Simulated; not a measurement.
Fe, one geometry under several settings

The cell: Fe in a typed cell, space group Im-3m, 2 atoms, 11.37 Å³ an atom.

```
CELL_PARAMETERS angstrom
-1.41650 1.41650 1.41650
1.41650 -1.41650 1.41650
2.83300 2.83300 -2.83300
ATOMIC_POSITIONS crystal
Fe 0.00000 0.00000 0.75000
Fe 0.00000 0.00000 0.25000
```

Method: PBE, scalar-relativistic, point nuclei, basis target 0.25 meV an atom; all-electron LAPW (development build of 0.2). Sampling: 8×8×4 Γ-centred k-points, Fermi–Dirac smearing of 0.1 eV. Collinear spin, started from 2.2, 2.2 μB on the atoms as listed. A denser mesh would move the values somewhat. A lower state of the open shells, or another order of moments, may exist. Atoms are numbered as listed.

(1) What stress does this run give? Where do the moments end?

(2) Switch to Dirac core shells (Fe 2p) and a basis target of 0.025 meV, geometry and mesh held. What moves?

Results:

(1) 
All forces vanish by symmetry or stay under 0.004 eV/Å.

Pressure -0.95 GPa; stress xx yy zz yz xz xy (GPa, compression positive): -0.95 -0.95 -0.95 0.00 0.00 0.00.

Absolute spin moment 4.46 μB a cell, net 4.22; in the spheres Fe1 2.17, Fe2 2.17.

(2) The pressure stays at -0.95 GPa. Absolute spin moment 4.46 μB a cell, net 4.22; in the spheres Fe1 2.17, Fe2 2.17.

Time and hardware: of two timed runs behind this (PBE single point; inputs of 2 atoms), the shorter took 32 s of wall time and the longer 68 s, on one thread (processor not recorded). Launch command: `dft run in.yaml --backend cpu --pin off --plain --threads 1 --events-out e.ndjson --runs-dir o`. The hosts were shared, so the times are rough.
